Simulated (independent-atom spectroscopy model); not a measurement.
Angle-resolved photoemission from 1 nm InP on Si

Simulated: angle-resolved photoelectron peak ratio of a uniform film on a substrate, with effective attenuation lengths from TPP-2M inelastic mean free paths (nominal band gaps) corrected for elastic scattering by the single-scattering albedo, Dirac-Hartree-Slater cross sections, magic-angle geometry in the dipole approximation. Angles are from the surface normal. Film InP (4.34 g/cm³) on Si (2.33 g/cm³), photon energy 5414.7 eV, peaks In 2p3/2 (film) and Si 1s (substrate).

Attenuation lengths: 3.12 nm for the film peak in the film, 6.04 nm for the substrate peak in the film and 6.42 nm in the substrate.

The ratio is R = R∞·[1 − exp(−d/(L_f cos θ))]/exp(−d/(L_s cos θ)), with L_f and L_s the first two lengths and R∞ = 1.071 the ratio of the bulk signals, which holds the third.

```csv
emission angle (°),film/substrate ratio
0,0.346
10,0.352
20,0.369
30,0.401
40,0.454
45,0.493
50,0.543
55,0.611
```
